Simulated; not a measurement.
A starting guess for SnRu3C:

```xyz
5
Lattice="4.0527 0.0000 0.0000 0.0000 4.0527 0.0000 0.0000 0.0000 4.0527" Properties=species:S:1:pos:R:3 pbc="T T T"
Sn     0.0000     0.0000     0.0000
Ru     0.0000     2.0263     2.0263
Ru     2.0263     0.0000     2.0263
Ru     2.0263     2.0263     0.0000
C      2.0263     2.0263     2.0263
```

### Question
What pressure does plane-wave PAW r²SCAN find here?

### Answer
2.7 GPa.

### Question
Cell and atoms are relaxed under the start's symmetry. What changes?

### Answer
The volume grows by 1.0 % and the energy changes by -1 meV/atom; space group Pm-3m. Structure at the end of this first relaxation, on a coarse k-mesh:
```xyz
5
Lattice="4.0665 0.0000 0.0000 0.0000 4.0665 0.0000 0.0000 0.0000 4.0665" Properties=species:S:1:pos:R:3 pbc="T T T"
Sn     0.0000     0.0000     0.0000
Ru     0.0000     2.0333     2.0333
Ru     2.0333     0.0000     2.0333
Ru     2.0333     2.0333     0.0000
C      2.0333     2.0333     2.0333
```

The start of the workflow was typed in or built on a structure type; neither database checked (COD, Materials Project) lists it. Its standing as an ambient phase is unchecked. The r²SCAN relaxation kept the symmetry of its start; its stability against distortions is not shown here. The run is not spin-polarised. Spin–orbit coupling is left out wherever it is not named.

Potentials: the later of the program's two PAW sets.
